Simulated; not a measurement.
# Structure relaxation, SiRu

The start is a generated trial cell of SiRu in the AFLOW prototype AB_hP6_154_a_b (B9, as in HgS). The cell and all atomic positions are relaxed at zero pressure with PBEsol (plane waves to 420 eV, PAW, scalar-relativistic). The first steps use a coarse 7×7×3 k-mesh.

Starting cell:
```yaml
crystal:
  lattice:
    - [3.59915, 0.00000, 0.00000]
    - [-1.79957, 3.11695, 0.00000]
    - [0.00000, 0.00000, 8.24547]
  atoms:
    - { symbol: Si, position: [0.71980, 0.00000, 0.66667] }
    - { symbol: Si, position: [0.00000, 0.71980, 0.33333] }
    - { symbol: Si, position: [0.28020, 0.28020, 0.00000] }
    - { symbol: Ru, position: [0.48890, 0.00000, 0.16667] }
    - { symbol: Ru, position: [0.00000, 0.48890, 0.83333] }
    - { symbol: Ru, position: [0.51110, 0.51110, 0.50000] }
```

Problem. Which atoms feel the largest initial force, and how large is it?

Solution. About 5.2 eV/Å, on Ru4, Ru5, Ru6 (atoms numbered as listed).

Problem. Does the structure survive the relaxation? Give the final space group.

Solution. The space group goes from P3₂21 (No. 154) to Pm-3m (No. 221); the end is CsCl type, with 2 atoms in the primitive cell.

Problem. How does the volume change?

Solution. -20.1 %, from 15.42 to 12.32 Å³/atom.

Problem. How do the shortest distances between atoms change?

Solution. The closest pairs of elements (up to four, under 3.6 Å), start → end: Ru–Si 2.06 → 2.52 Å; Si–Si 3.26 → 2.91 Å; Ru–Ru 3.29 → 2.91 Å.

Problem. Is the relaxed structure metallic? Give its gap.

Solution. No gap (metallic).

Problem. What does it relax into? Give the structure.

Solution. 
```cif
data_RuSi
_chemical_formula_sum 'Si1 Ru1'
_space_group_name_H-M_alt 'Pm-3m'
_space_group_IT_number 221
_space_group_name_Hall '-P 4 2 3'
_cell_length_a 2.90997
_cell_length_b 2.90997
_cell_length_c 2.90997
_cell_angle_alpha 90.000
_cell_angle_beta 90.000
_cell_angle_gamma 90.000
loop_
_atom_site_label
_atom_site_type_symbol
_atom_site_symmetry_multiplicity
_atom_site_Wyckoff_symbol
_atom_site_fract_x
_atom_site_fract_y
_atom_site_fract_z
_atom_site_occupancy
Si1 Si 1 a 0.00000 0.00000 0.00000 1
Ru1 Ru 1 b 0.50000 0.50000 0.50000 1
```

Final values are on a 16×16×16 k-mesh of the relaxed cell. No spin polarisation in the result.

The run could not lose the symmetry of its start.

The first start was generated by placing the elements on the sites of a structure type. Materials Project lists a structure of SiRu in the same space group, Pm-3m (No. 221); the sites were not compared with it, nor with measured phases.
